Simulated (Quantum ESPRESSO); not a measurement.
Field gradients of K$_{2}$CO$_{3}$ from a PBE PAW density (pw.x of a modified build of Quantum ESPRESSO, JTH datasets) with the all-electron reconstruction of Petrilli and co-workers, 22.5 Ha, k-mesh 5×5×4 through Γ:

```yaml
crystal:
  lattice:
    - [5.68471, 0.00000, 0.00000]
    - [-2.84235, 4.92310, 0.00000]
    - [0.00000, 0.00000, 6.95218]
  atoms:
    - { symbol: K, position: [0.66667, 0.33333, 0.75000] }
    - { symbol: K, position: [0.33333, 0.66667, 0.25000] }
    - { symbol: K, position: [0.00000, 0.00000, 0.50000] }
    - { symbol: K, position: [0.00000, 0.00000, 0.00000] }
    - { symbol: C, position: [0.33333, 0.66667, 0.75000] }
    - { symbol: C, position: [0.66667, 0.33333, 0.25000] }
    - { symbol: O, position: [0.59672, 0.79836, 0.75000] }
    - { symbol: O, position: [0.40328, 0.20164, 0.25000] }
    - { symbol: O, position: [0.79836, 0.59672, 0.25000] }
    - { symbol: O, position: [0.20164, 0.40328, 0.75000] }
    - { symbol: O, position: [0.20164, 0.79836, 0.75000] }
    - { symbol: O, position: [0.79836, 0.20164, 0.25000] }
```
The cell was made here from a computed Materials Project entry: strained by +2 % along the unique axis and by -1 % across it, atoms relaxed (PBE without dispersion, pw.x of Quantum ESPRESSO, symmetry kept). The parent is K2CO3 in P6₃/mmc; whether this form has been observed was not checked. Stability against distortions was not tested.

Vzz is the sum of three terms, each taken along its main axis: the smooth valence density, the ions (nucleus and frozen core) with the augmentation charges of all other spheres, and the all-electron minus smooth density in the atom's own sphere. The split hangs on the datasets.  Cores are frozen. Against all-electron runs on small test molecules, this scheme's |Vzz| missed by +10 % on K, +9 % on C, −2 to +6 % on O. Where η passes 0.9 the sign of Vzz means little.

| site | smooth valence density | ions and other spheres | own sphere | Vzz (a.u.) |
|---|---|---|---|---|
| K1 (atoms 1, 2) | 0.146 | -0.110 | ? | ? |
| K2 (atoms 3, 4) | -0.096 | 0.088 | ? | ? |
| C (atoms 5, 6) | 1.307 | -1.111 | ? | ? |

Question: Complete the blanks.

Answer: 
- K1 (atoms 1, 2), own sphere: 0.467
- K1 (atoms 1, 2), Vzz (a.u.): 0.502
- K2 (atoms 3, 4), own sphere: -0.106
- K2 (atoms 3, 4), Vzz (a.u.): -0.113
- C (atoms 5, 6), own sphere: 0.176
- C (atoms 5, 6), Vzz (a.u.): 0.372
